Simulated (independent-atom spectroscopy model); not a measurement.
# Angle-resolved photoemission from 0.42 nm TaN on SiC

Simulated: angle-resolved photoelectron peak ratio of a uniform film on a substrate, with effective attenuation lengths from TPP-2M inelastic mean free paths (nominal band gaps) corrected for elastic scattering by the single-scattering albedo, Dirac-Hartree-Slater cross sections, magic-angle geometry in the dipole approximation. Angles are from the surface normal. Film TaN (12.79 g/cm³) on SiC (3.21 g/cm³), photon energy 1253.6 eV, peaks Ta 4d5/2 (film) and C 1s (substrate).

Attenuation lengths: 1.24 nm for the film peak in the film, 1.19 nm for the substrate peak in the film and 1.93 nm in the substrate.

The ratio is R = R∞·[1 − exp(−d/(L_f cos θ))]/exp(−d/(L_s cos θ)), with L_f and L_s the first two lengths and R∞ = 4.113 the ratio of the bulk signals, which holds the third.

```csv
emission angle (°),film/substrate ratio
0,1.68
10,1.71
20,1.81
30,2.00
40,2.32
45,2.57
50,2.91
55,3.39
```
